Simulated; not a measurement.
PbI₂:
```
PbI2
1.0
    4.59404     0.00000     0.00000
   -2.29702     3.97855     0.00000
    0.00000     0.00000     7.12778
Pb I
1 2
Cartesian
  0.00000   0.00000   0.00000
  0.00000   2.65237   1.87048
  2.29702   1.32618   5.25730
```

Cartesian axes are those of the cell as given.

Give the high-frequency dielectric tensor and the Born effective charge tensors of the independent atoms from DFPT, plane-wave PAW r²SCAN+D4.


ε∞:
```
6.00  0.00  0.00
0.00  6.00  0.00
0.00  0.00  4.43
```
Z* of atom 1 (Pb), rows: field, columns: displacement, in e:
```
4.08  0.00  0.00
0.00  4.08  0.00
0.00  0.00  1.84
```
Z* of atom 2 (I), rows: field, columns: displacement, in e:
```
-2.04   0.00   0.00
 0.00  -2.04   0.00
 0.00   0.00  -0.92
```

Static charges for comparison (Bader): Pb1 +1.01, I2 -0.50 e. Born charges measure polarisation by displacement and can exceed these by far.

Space group P-3m1 (CdI2 type). Symmetry was held in the r²SCAN+D4 relaxation; of distortions, only those at the zone centre were tested. Spin–orbit coupling is left out wherever it is not named.

Potentials: the later of the program's two PAW sets.
